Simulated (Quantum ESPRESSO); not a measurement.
```yaml
crystal:
  lattice:
    - [0.00000, 4.34898, 4.34898]
    - [4.34898, 0.00000, 4.34898]
    - [4.34898, 4.34898, 0.00000]
  atoms:
    - { symbol: Sn, position: [0.50000, 0.50000, 0.50000] }
    - { symbol: Sn, position: [0.00000, 0.00000, 0.00000] }
    - { symbol: F, position: [0.72359, 0.27641, 0.72359] }
    - { symbol: F, position: [0.27641, 0.72359, 0.27641] }
    - { symbol: F, position: [0.72359, 0.27641, 0.27641] }
    - { symbol: F, position: [0.27641, 0.72359, 0.72359] }
    - { symbol: F, position: [0.72359, 0.72359, 0.27641] }
    - { symbol: F, position: [0.27641, 0.27641, 0.72359] }
```
The cell was made here from a computed Materials Project entry: F3 and its equivalents moved by 0.04 Å along (0.00, -1.00, 0.00), space group kept. The parent is SnF3 in Fm-3m; whether this form has been observed was not checked. Stability against distortions was not tested.

A lattice sum over point charges, one formal value an element (Sn +3, F -1), with no Sternheimer factor, costs far less than a self-consistent run. Taken along the main axis of each site's self-consistent tensor, it gives:

| site | V along that axis, point charges (a.u.) |
|---|---|
| F (atoms 3, 4, 5, 6, 7, 8) | 0.156 |

Problem. How do the values of the PAW reconstruction of the field gradient on a scalar-relativistic PBE ground state (a modified build of Quantum ESPRESSO, JTH datasets) compare?

Solution. 
| site | Vzz, PAW (a.u.) | PAW over point charges |
|---|---|---|
| F | 1.419 | 9.1 |
  Cores are frozen. Against all-electron runs on small test molecules, this scheme's |Vzz| missed by −6 to +4 % (−29 % in KF) on F.
